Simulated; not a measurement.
ZnS:
```cif
data_S2Zn2
_chemical_formula_sum 'Zn2 S2'
_space_group_name_H-M_alt 'P 1'
_space_group_IT_number 1
_cell_length_a 3.80610
_cell_length_b 3.80610
_cell_length_c 6.24474
_cell_angle_alpha 90.000
_cell_angle_beta 90.000
_cell_angle_gamma 120.000
loop_
_space_group_symop_operation_xyz
  'x, y, z'
loop_
_atom_site_label
_atom_site_type_symbol
_atom_site_fract_x
_atom_site_fract_y
_atom_site_fract_z
_atom_site_occupancy
Zn1 Zn 0.66667 0.33333 0.99975 1
Zn2 Zn 0.33333 0.66667 0.49975 1
S1 S 0.66667 0.33333 0.62545 1
S2 S 0.33333 0.66667 0.12545 1
```

This is the r²SCAN-relaxed structure.

Question: All from the unnamed program at the r²SCAN level (PAW), unless another level is named. Estimate the electronic dielectric constant ε∞ (DFPT).

Answer: 5.34 (xx = yy), 5.46 (zz).

Question: Next, the Bader charges?

Answer: Zn +0.97, S -0.97 e.

Question: And the Born charges (a third of the trace)?

Answer: Zn +1.97, S -1.97 e.

Question: What about the static dielectric constant ε0 (ions relaxed, cell fixed)?

Answer: 8.23 (xx = yy), 8.77 (zz).

Space group P6_3mc (wurtzite). The cell was relaxed with r²SCAN under the symmetry of its start; phonons on a q-mesh show no instability.

Potentials: the later of the program's two PAW sets.
